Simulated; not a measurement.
A starting guess for AlNi:

```yaml
crystal:
  lattice:
    - [0.00000, 2.35210, 2.35210]
    - [2.35210, 0.00000, 2.35210]
    - [2.35210, 2.35210, 0.00000]
  atoms:
    - { symbol: Ni, position: [0.00000, 0.00000, 0.00000], spin: 2.0 }
    - { symbol: Al, position: [0.50000, 0.50000, 0.50000] }
```

**Question.** What pressure does PBE in a plane-wave PAW code find here?

**Answer.** 13.1 GPa.

**Question.** Cell and atoms are relaxed under the start's symmetry. What changes?

**Answer.** The volume grows by 10.1 % and the energy changes by -49 meV/atom; space group Fm-3m. Structure at the end of this first relaxation, on a 12×12×12 k-mesh:
```yaml
crystal:
  lattice:
    - [0.00000, 2.42884, 2.42884]
    - [2.42884, 0.00000, 2.42884]
    - [2.42884, 2.42884, 0.00000]
  atoms:
    - { symbol: Ni, position: [0.00000, 0.00000, 0.00000] }
    - { symbol: Al, position: [0.50000, 0.50000, 0.50000] }
```

The start of the workflow was typed in or built on a structure type; neither database checked (COD, Materials Project) lists it. It is not the phase usual at ambient conditions (space group No. 221). Symmetry was held in the PBE relaxation; whether a distortion lowers the energy is not shown. The workflow began spin-polarised and lost its moments.

Potentials: the later of the program's two PAW sets.
